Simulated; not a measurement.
**Li2RhN2: what changed settings do**

All trials start from this input:

```yaml
crystal:
  lattice:
    - [3.2214626416, 0.0, 0.0]
    - [-1.6107313208, 2.789868485, 0.0]
    - [0.0, 0.0, 5.0759660458]
  atoms:
    - { symbol: Li, position: [0.66666667, 0.33333333, 0.35449] }
    - { symbol: Li, position: [0.33333333, 0.66666667, 0.64551] }
    - { symbol: Rh, position: [0.0, 0.0, 0.0], spin: 1.0 }
    - { symbol: "N", position: [0.66666667, 0.33333333, 0.790692] }
    - { symbol: "N", position: [0.33333333, 0.66666667, 0.209308] }
basis:
  ecutwfc: 420
kpoints:
  mp_grid: { grid: [6, 6, 4] }
hamiltonian:
  xc: pbe
scf:
  occupations: { method: gaussian, width: 0.1 }
  lower_state_search: "off"
output:
  forces: true
  stress: true
  eigenvalues: true
  populations: true
magnetization:
  spin_polarized: true
```

Command:

```bash
dft run input.yaml --threads 1 --pin off --max-ram 1331MiB --backend cpu --events-out ev --progress --plain --runs-dir out
```

The run converges in 18 SCF iterations on 24 irreducible k-points: pressure -2.32 GPa, largest force 0.060 eV/Å, no gap, cell moment 0.00 μB. It warns that the starting moments were lost.

The inputs are trials, many of them unsound on purpose. Their numbers show the effect of the settings and aren't properties of the material. Each trial's input is given as a difference from the reference's; energies are extrapolated to zero smearing where there is one, and pressure is positive in compression.

**Question.** Trial 1:

```diff
 crystal:
   atoms:
-    - { symbol: Rh, position: [0.0, 0.0, 0.0], spin: 1.0 }
+    - { symbol: Rh, position: [0.0, 0.0, 0.0] }
-basis:
-  ecutwfc: 420
+basis: {}
 kpoints:
-  mp_grid: { grid: [6, 6, 4] }
+  mp_grid: { grid: [3, 3, 1] }
 hamiltonian:
+  pseudopotentials: { kind: paw, accuracy: perfect }
 scf:
-  occupations: { method: gaussian, width: 0.1 }
-  lower_state_search: "off"
+  occupations: { method: methfessel_paxton, width: 0.011 }
+  max_iter: 90
 output:
-  populations: true
-magnetization:
-  spin_polarized: true
```

How does this run end?

**Answer.** The program refuses the input:

```text
Error: YAML parse error: error: line 17 column 44: unknown variant `perfect`, expected one of standard, stringent, lanthanide_3plus
```

Next try, with these keys changed back:

```diff
 hamiltonian:
-  pseudopotentials: { kind: paw, accuracy: perfect }
```

The run converges in 10 SCF iterations on 3 irreducible k-points: energy 21.2 meV per atom above the reference, pressure -2.37 GPa, largest force 0.530 eV/Å, no gap.

**Question.** Trial 2:

```diff
 crystal:
   atoms:
-    - { symbol: Rh, position: [0.0, 0.0, 0.0], spin: 1.0 }
+    - { symbol: Rh, position: [0.0, 0.0, 0.0] }
 scf:
-  lower_state_search: "off"
+  max_iter: 30
+  convergence: { dr2_threshold: "1e-4 eV" }
 output:
-  populations: true
-magnetization:
-  spin_polarized: true
```

What happens?

**Answer.** The run converges in 6 SCF iterations on 24 irreducible k-points: the reference's energy to 0.01 meV per atom, pressure -2.32 GPa, largest force 0.061 eV/Å, no gap. It warns that the SCF threshold is loose for the forces; that the SCF threshold is loose for the stress.

**Question.** Trial 3 (volume scaled):

```diff
 crystal:
   lattice:
-    - [3.2214626416, 0.0, 0.0]
-    - [-1.6107313208, 2.789868485, 0.0]
-    - [0.0, 0.0, 5.0759660458]
+    - [3.2533603858, 0.0, 0.0]
+    - [-1.6266801929, 2.8174927418, 0.0]
+    - [0.0, 0.0, 5.126226404]
   atoms:
-    - { symbol: Rh, position: [0.0, 0.0, 0.0], spin: 1.0 }
+    - { symbol: Rh, position: [0.0, 0.0, 0.0] }
 basis:
-  ecutwfc: 420
+  ecutwfc: 460
 kpoints:
-  mp_grid: { grid: [6, 6, 4] }
+  mp_grid: { kspacing: 1.3 }
 scf:
-  occupations: { method: gaussian, width: 0.1 }
-  lower_state_search: "off"
+  occupations: { method: methfessel_paxton, width: 0.018 }
+  max_iter: 30
+  convergence: { dr2_threshold: "1e-5 eV" }
 output:
-  populations: true
-magnetization:
-  spin_polarized: true
```

How does this run end?

**Answer.** The run converges in 17 SCF iterations on 2 irreducible k-points: energy 3.08 meV per atom below the reference, pressure -7.53 GPa, largest force 0.966 eV/Å, no gap. It warns that the SCF threshold is loose for the forces; that the SCF threshold is loose for the stress.

**Question.** Trial 4 (origin moved):

```diff
 crystal:
   atoms:
-    - { symbol: Li, position: [0.66666667, 0.33333333, 0.35449] }
-    - { symbol: Li, position: [0.33333333, 0.66666667, 0.64551] }
-    - { symbol: Rh, position: [0.0, 0.0, 0.0], spin: 1.0 }
-    - { symbol: "N", position: [0.66666667, 0.33333333, 0.790692] }
-    - { symbol: "N", position: [0.33333333, 0.66666667, 0.209308] }
+    - { symbol: Li, position: [1.6446666667, 0.5563333333, 0.35749] }
+    - { symbol: Li, position: [1.3113333333, 0.8896666667, 0.64851] }
+    - { symbol: Rh, position: [0.978, 0.223, 0.003] }
+    - { symbol: "N", position: [1.6446666667, 0.5563333333, 0.793692] }
+    - { symbol: "N", position: [1.3113333333, 0.8896666667, 0.212308] }
 basis:
+  ecutrho_ratio: 5
 kpoints:
-  mp_grid: { grid: [6, 6, 4] }
+  mp_grid: { kspacing: 0.97 }
 scf:
-  lower_state_search: "off"
+  max_iter: 100
 output:
-  stress: true
+  stress: false
-  populations: true
-magnetization:
-  spin_polarized: true
```

What happens?

**Answer.** The run converges in 7 SCF iterations on 6 irreducible k-points: energy 39.0 meV per atom above the reference, largest force 0.378 eV/Å, no gap.

**Question.** Trial 5:

```diff
 crystal:
   atoms:
-    - { symbol: Rh, position: [0.0, 0.0, 0.0], spin: 1.0 }
+    - { symbol: Rh, position: [0.0, 0.0, 0.0] }
 kpoints:
-  mp_grid: { grid: [6, 6, 4] }
+  mp_grid: { grid: [1, 1, 2] }
 hamiltonian:
-  xc: pbe
+  xc: lda
 scf:
-  lower_state_search: "off"
 output:
-  populations: true
-magnetization:
-  spin_polarized: true
```

What does the program give?

**Answer.** The run converges in 7 SCF iterations on 2 irreducible k-points: pressure -16.88 GPa, largest force 3.511 eV/Å, no gap.

**Question.** Trial 6 (volume scaled):

```diff
 crystal:
   lattice:
-    - [3.2214626416, 0.0, 0.0]
-    - [-1.6107313208, 2.789868485, 0.0]
-    - [0.0, 0.0, 5.0759660458]
+    - [3.3945461693, 0.0, 0.0]
+    - [-1.6972730847, 2.939763217, 0.0]
+    - [0.0, 0.0, 5.3486887831]
   atoms:
-    - { symbol: Rh, position: [0.0, 0.0, 0.0], spin: 1.0 }
+    - { symbol: Rh, position: [0.0, 0.0, 0.0] }
 kpoints:
-  mp_grid: { grid: [6, 6, 4] }
+  mp_grid: { grid: [2, 5, 1] }
 scf:
-  lower_state_search: "off"
+  eigensolver: { kind: davidson }
+  convergence: { dr2_threshold: "1e-5 eV" }
+  max_iter: 66
 output:
-  populations: true
-magnetization:
-  spin_polarized: true
```

How does this run end?

**Answer.** The run converges in 6 SCF iterations on 6 irreducible k-points: energy 90.2 meV per atom above the reference, pressure -20.70 GPa, largest force 0.994 eV/Å, no gap. It warns that the SCF threshold is loose for the forces; that the SCF threshold is loose for the stress; that the mesh lowers the symmetry.

Wall times with 5 atoms in the input, where recorded: LDA single point, 1.9 s; PBE single point (6 runs), 1.7 to 11 s each. They ran on one thread (processor not recorded). Each time covers all that its run computed. The program was a development build.
